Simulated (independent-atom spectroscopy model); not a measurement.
Calculated for a thin film: kinematic factor at the mean atomic weight, Rutherford cross section in the laboratory frame with L'Ecuyer screening, area = atoms × cross section. Energy loss, isotope splitting and nuclear resonances are left out, resolution is ideal, and atoms about as light as the ion give no peak. Conditions: 2 MeV ⁴He ions, scattering angle 170°.

**Question.** Which composition gives this spectrum?

| energy (keV) | relative intensity |
| --- | --- |
| 1607 | 67.3 |
| 1672 | 100.0 |
| 1736 | 75.7 |

In this model the signal per atom, relative to the largest, is 0.445 for the peak at 1607, 0.661 for the peak at 1672, 1.00 for the peak at 1736.

A. Y₂CdGe₂
B. Y₂Cd₃Ge
C. Y₂Cd₂Ge₃
D. Y₂Cd₃Ge₂

**Answer.** A. Assignments: 1607 Ge, 1672 Y, 1736 Cd. Intensity over signal per atom gives Ge 67.3/0.445 ≈ 150, Y 100.0/0.661 ≈ 150, Cd 75.7/1.00 ≈ 76, in the ratio 2 : 2 : 1.
